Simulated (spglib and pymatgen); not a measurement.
Space group P4/nmm, origin choice 1 (No. 129); a = b = 3.841 Å, c = 8.643 Å, α = β = γ = 90.00°

```csv
atom,site,symmetry,x,y,z
Y,2c,4mm,0.0000,0.5000,0.1302
Br,2c,4mm,0.5000,0.0000,0.3212
O,2a,-4m2,0.0000,0.0000,0.0000
```

Q: List the strongest reflections for Cu Kα radiation (λ = 1.54184 Å).

A: Simulated powder pattern, Cu Kα, λ = 1.54184 Å (kinematic, ideal powder, no thermal factors, no anomalous dispersion; the 30 strongest lines at most, above 1 %, up to 2θ = 90°):

```
2θ (°)  d (Å)  I/Imax (%)    hkl
------  -----  ----------  -----
10.23   8.643          29  (001)
20.55   4.322         4.6  (002)
31.15   2.871         100  (102)
32.98   2.716          44  (110)
39.08   2.305          13  (103)
39.18   2.300          12  (112)
41.80   2.161         3.9  (004)
47.34   1.920          23  (200)
48.33   1.883          10  (104)
48.56   1.875         2.1  (201)
52.12   1.755         1.7  (202)
52.97   1.729         2.4  (005)
54.25   1.691          13  (114)
57.76   1.596          33  (212)
63.00   1.475         6.2  (213)
63.83   1.458         8.8  (115)
64.71   1.441         1.3  (006)
64.97   1.435         4.4  (204)
69.18   1.358         7.0  (220)
69.97   1.345         6.6  (214)
73.74   1.285         3.8  (205)
74.57   1.273         2.1  (116)
77.81   1.228         7.0  (302)
78.80   1.215         7.4  (310)
81.96   1.175         4.4  (107)
82.44   1.170         1.5  (303)
82.49   1.169         2.4  (312)
83.98   1.152         2.6  (206)
84.21   1.150         2.3  (224)
88.84   1.101         1.8  (304)
```

The structure is the DFT-relaxed one (GGA, GGA+U or r2SCAN) of Materials Project entry mp-768906. Analysis: spglib and pymatgen, 0.01 Å.
